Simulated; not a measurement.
A run. Input:

Input:
```yaml
crystal:
  lattice:
    - [3.0885435874, 0.0, 0.0]
    - [-1.5442717937, 2.6747572074, 0.0]
    - [0.0, 0.0, 5.0573536888]
  atoms:
    - { symbol: Li, position: [0.3333333333, 0.6666666667, 0.25] }
    - { symbol: Li, position: [0.6666666667, 0.3333333333, 0.75] }
kpoints:
  mp_grid: { grid: [15, 15, 8] }
  band_path:
    path:
      - [[0.0, 0.0, 0.0], [0.5, 0.0, 0.0], [0.3333333333, 0.3333333333, 0.0], [0.0, 0.0, 0.0], [0.0, 0.0, 0.5], [0.5, 0.0, 0.5], [0.3333333333, 0.3333333333, 0.5], [0.0, 0.0, 0.5]]  # Γ-M-K-Γ-A-L-H-A
      - [[0.5, 0.0, 0.5], [0.5, 0.0, 0.0]]  # L-M
      - [[0.3333333333, 0.3333333333, 0.5], [0.3333333333, 0.3333333333, 0.0]]  # H-K
    npoints: 12
hamiltonian:
  xc: r2scan
  dispersion: d4
  pseudopotentials: { kind: paw }
scf:
  n_extra_bands: 8
  convergence: { dr2_threshold: 0.0000000001 }
  occupations: { method: gaussian, width: 0.1 }
checkpoint: { write: metal.run }
output:
  forces: true
  stress: true
  eigenvalues: true
  cutoff_correction: 700 eV
  dos:
    e_range: [-15.0, 12.0]
    de: 0.05
    nscf_kmesh: { grid: [23, 23, 12] }
    projected: { site_lists: { cell: [Li] } }
```

Output (shortened):

```
Pseudopotential: Li, paw, valence charge 3
Functional definition: r2SCAN
Crystal: 2 atoms, lattice volume = 41.779 Å³
Basis set: ecut = 500 eV, 1099 PW (Γ), exchange–correlation on 96×96×160 points (64 copies of the dense FFT grid, shifted against one another)
Bands: 11, of which v1, the nominal top of the filled ones, is band 3 counted from 1 (2 counted from 0)
Symmetry: 24 space group operations
Space group: P63/mmc (ITA 194), of the structure as read, at distance tolerance 3.5e-5 Å
k-points: 135 of 1800
SCF iter   1: F=—  HF=-410.285087 eV  |F-HF|=—  |Δ(HF+E_count)|=         —  Δρ=2.25e-3  dr2=7.14e-4  dr2_τ=6.45e-4  ethr=1.77e-3  ⟨swp⟩=4.9  Hψ=8384  notcnv=0  defer=21
preconditioner: auto → none
SCF iter   2: F=—  HF=-410.284673 eV  |F-HF|=—  |Δ(HF+E_count)|=   4.14e-4  Δρ=1.19e-3  dr2=2.52e-4  dr2_τ=1.70e-5  ethr=1.19e-5  ⟨swp⟩=2.0  Hψ=3754  notcnv=0  defer=296
SCF iter   3: F=—  HF=-410.284781 eV  |F-HF|=—  |Δ(HF+E_count)|=   1.08e-4  Δρ=1.37e-4  dr2=7.08e-6  dr2_τ=6.68e-7  ethr=4.20e-6  ⟨swp⟩=2.0  Hψ=1601  notcnv=0  defer=296
SCF iter   4: F=—  HF=-410.284786 eV  |F-HF|=—  |Δ(HF+E_count)|=   4.99e-6  Δρ=1.27e-5  dr2=4.83e-8  dr2_τ=5.87e-9  ethr=1.18e-7  ⟨swp⟩=2.2  Hψ=1597  notcnv=0  defer=296
SCF iter   5: F=—  HF=-410.284786 eV  |F-HF|=—  |Δ(HF+E_count)|=   1.51e-7  Δρ=2.12e-6  dr2=1.01e-9  dr2_τ=9.85e-11  ethr=8.06e-10  ⟨swp⟩=2.0  Hψ=1615  notcnv=0  defer=296
SCF iter   6: F=-410.284786 eV  HF=-410.284786 eV  |F-HF|=2.67e-12  |Δ(HF+E_count)|=   5.34e-9  Δρ=2.53e-7  dr2=3.25e-11  dr2_τ=1.10e-12  ethr=1.67e-12  ⟨swp⟩=7.7  Hψ=5634  notcnv=0
SCF 1 converged in 6 iterations: F = -410.284786 eV  dr2 = 3.25e-11
NSCF: frozen V_eff on 111 k-points
NSCF: frozen V_eff on 392 k-points
SCF converged after 6 iterations
Free energy (F): -410.284786 eV
Harris-Foulkes:  -410.284786 eV  (|F-HF|=2.67e-12)
Internal energy: -410.279898 eV  (E = F + TS)
E sigma→0 (E₀):  -410.282342 eV
Entropy (-TS):   -0.004889 eV (-2.444 meV/atom)
Estimated correction to a cutoff of 700 eV: -0.000375 eV
Fermi energy:    0.979054 eV
--- Per-component energies (eV) ---
  E_band       = -189.683002
  E_kinetic    = 42.286079
  E_local      = -266.372629  (includes V_loc(G=0)·N_el)
  E_nonlocal   = -66.650863
  E_hartree    = 79.205955
  E_xc         = -19.193128
  E_vxc        = -27.345329  (∫ρ·V_xc dr)
  E_paw        = -43.634924  (= ΣΔE_a)
  E_vpaw       = -31.667073  (= ΣTr[D̂ρ^β])
  E_aug_tail   = -0.000204  (compensation charges beyond the density's cutoff)
  E_vtau       = 1.655086  (kinetic-family band-sum trace: ∫τ·v_τ [+ j·A + Jᵃ·Aᵃ] dr)
  E_ewald      = -135.906320
  E_disp       = -0.013863  (pairwise vdW)
  E_smearing   = -0.004889  (= −TS)
  E_closure    =  0.000000  (closes the sum)
  Σ components = -410.284786   (vs F -410.284786, Δ=0.00e0)
  [band-id]    e_kinetic+e_local+e_nonlocal+2·e_hartree+e_vxc+e_vpaw+e_augmentation_tail+e_vtau = -189.683024   (vs E_band -189.683002, Δ=-2.19e-5)
--- Forces (eV/Å), atoms counted from 1 ---
  atom   1  Li     0.00000000     0.00000000     0.00000000
  atom   2  Li     0.00000000     0.00000000     0.00000000
  max |Σ_I F_I| component: 1.16e-18 eV/Å
--- Stress (GPa, compression-positive) ---
       -0.000123       0.000000       0.000000
        0.000000      -0.000123       0.000000
        0.000000       0.000000       0.003381
  P = ⅓ Tr σ = 0.0010 GPa (0.010 kbar)
--- Band table (eV; the first three rows and the last of 135) ---
  k-point 0: bands = ["-47.1699", "-47.1530", "-2.9098", "0.9768", "3.9631", "14.5061", "14.5061", "15.9116", "15.9116", "16.6405", "18.6721"]
  k-point 1: bands = ["-47.1692", "-47.1537", "-2.8337", "0.5528", "4.5640", "14.5806", "14.5806", "15.5348", "15.9292", "15.9292", "19.2555"]
  k-point 2: bands = ["-47.1674", "-47.1555", "-2.6056", "-0.2441", "5.8894", "13.5530", "14.7971", "14.7971", "15.9366", "15.9366", "19.2250"]
  k-point 134: bands = ["-47.1487", "-47.1487", "3.3237", "3.3237", "3.9197", "3.9197", "7.5441", "7.5441", "13.7441", "13.7441", "16.6224"]
```

Cost: roughly 16 core-seconds on shared cores.

Space group P6_3/mmc (hcp (Mg type)). The first step of the workflow began from a Materials Project structure, measured or hypothetical; the Crystallography Open Database files this formula in space group No. 194, but the cells were not matched. It is not the phase usual at ambient conditions (space group No. 229). The cell was relaxed with r²SCAN+D4 under the symmetry of its start; whether a distortion lowers the energy is not shown. The pairwise dispersion correction was not fitted to metals.

Potentials: the later of the program's two PAW sets.

The program is a plane-wave DFT code.
